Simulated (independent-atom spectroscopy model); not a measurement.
**Angle-resolved photoemission from 1.3 nm Cr on GaN**

Calculated: angle-resolved photoelectron peak ratio of a uniform film on a substrate, with effective attenuation lengths from TPP-2M inelastic mean free paths (nominal band gaps) corrected for elastic scattering by the single-scattering albedo, Dirac-Hartree-Slater cross sections, magic-angle geometry in the dipole approximation. Angles are from the surface normal. Film Cr (7.11 g/cm³) on GaN (6.15 g/cm³), photon energy 9251.7 eV, peaks Cr 1s (film) and Ga 2s (substrate).

Attenuation lengths: 3.90 nm for the film peak in the film, 8.62 nm for the substrate peak in the film and 9.61 nm in the substrate.

The ratio is R = R∞·[1 − exp(−d/(L_f cos θ))]/exp(−d/(L_s cos θ)), with L_f and L_s the first two lengths and R∞ = 4.586 the ratio of the bulk signals, which holds the third.

| emission angle (°) | film/substrate ratio |
| --- | --- |
| 0 | 1.51 |
| 10 | 1.53 |
| 20 | 1.61 |
| 30 | 1.74 |
| 40 | 1.97 |
| 45 | 2.13 |
| 50 | 2.34 |
| 55 | 2.63 |
